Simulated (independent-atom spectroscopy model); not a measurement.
X-ray reflectivity of Co / SnO₂ / In / Si

Model calculation of the specular X-ray reflectivity by Parratt recursion with Névot-Croce roughness and Henke factors; no beam divergence or background; θ is the grazing angle of incidence, not 2θ. Photon energy 8047.8 eV; layers from the top.

```tsv
layer	density (g/cm³)	thickness (nm)	roughness of its top (nm)
Co	8.84	5.31	0.77
SnO₂	6.89	49.1	0.55
In	6.3	3.24	0.23
Si	2.33	substrate	0.13
```

(θ (°), log₁₀ R): (0.070, -0.02), (0.090, -0.03), (0.110, -0.04), (0.130, -0.05), (0.150, -0.05), (0.170, -0.06), (0.190, -0.07), (0.210, -0.08), (0.230, -0.09), (0.250, -0.11), (0.270, -0.12), (0.290, -0.14), (0.310, -0.17), (0.330, -0.22), (0.350, -0.31), (0.370, -0.48), (0.390, -0.66), (0.410, -0.75), (0.430, -0.92), (0.450, -0.93), (0.470, -1.16), (0.490, -1.13), (0.510, -1.25), (0.530, -1.44), (0.550, -1.36), (0.570, -1.53), (0.590, -1.72), (0.610, -1.62), (0.630, -1.77), (0.650, -2.02), (0.670, -1.92), (0.690, -2.00), (0.710, -2.33), (0.730, -2.26), (0.750, -2.24), (0.770, -2.58), (0.790, -2.68), (0.810, -2.51), (0.830, -2.75), (0.850, -3.17)

The reflectivity stays below one half from 0.35° on. Away from its ends the grid shows 6 minima deeper than 0.02 in log₁₀ R, and log₁₀ R is -3.2 at 0.85°. Above the critical angle this step would barely resolve the fastest fringes.
